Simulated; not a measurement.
The elements of this relaxed trial crystal are hidden behind letters.

```
lattice vectors (Å)
   5.0253    0.0000    0.0000
   0.0000    5.0253    0.0000
   0.0000    0.0000    5.0253
fractional positions
X 0.0000 0.0000 0.0000
X 0.5000 0.5000 0.5000
Z 0.2500 0.0000 0.5000
Z 0.5000 0.7500 0.0000
Z 0.7500 0.0000 0.5000
Z 0.5000 0.2500 0.0000
Z 0.0000 0.5000 0.7500
Z 0.0000 0.5000 0.2500
```

All numbers below come from an electronic-structure code, DFT PBE, scalar-relativistic, plane waves, PAW. The final run on the 8-atom cell used 420 eV, a Γ-centred 8×8×8 mesh, 0.10 eV smearing and collinear spin.

- Space group: Pm-3n (No. 223)
- Conventional cell: a = 5.025 Å
- Volume per atom: 15.86 Å³
- Density: 17.96 g/cm³
- Formation energy: +0.30 eV/atom
- Gap on the 8×8×8 mesh of the 8-atom cell: 0 eV (a metal)
- Net moment per atom: 0.53 μB

Energies are uncorrected and count from the elements' standard states at the same level.

Task: X is a d-block element of period 5 and Z is a d-block element of period 6. Which elements are they?

Result: X = Ru, Z = Pt, so the formula is RuPt3, here in the A15 type. Density times volume gives a mean mass of 17.96 × 15.86/1.6605 = 171.5 u per atom, and this set has 171.6 u. Ru is surrounded by 12 Pt at 2.81 Å; Pt is surrounded by 2 Pt at 2.51 Å, 4 Ru at 2.81 Å and 8 Pt at 3.08 Å. 

Spin–orbit coupling, which can matter for Pt, is left out. Another magnetic order may lie lower. Symmetry constrained the relaxation, so the result can be a saddle point. Another cell of RuPt3 relaxed alike, in Pm-3m, lies 234 meV/atom lower, so this cell isn't the stable form at this level.

Wall-clock times, where recorded: PBE single point (2 runs, 8 atoms), 2.5 to 12 s each; PBE cell relaxation (3 runs, 4 to 8 atoms), 18 s to 2.4 min each. They ran on one thread of Intel Xeon 6975P-C (Granite Rapids). Launch command: `dft run input.yaml --threads 1 --pin off --max-ram 2560MiB --backend cpu --events-out ev --progress --plain --runs-dir out`. The times give a sense of scale, and aren't a controlled comparison. The hosts were shared, and the program was a development build.
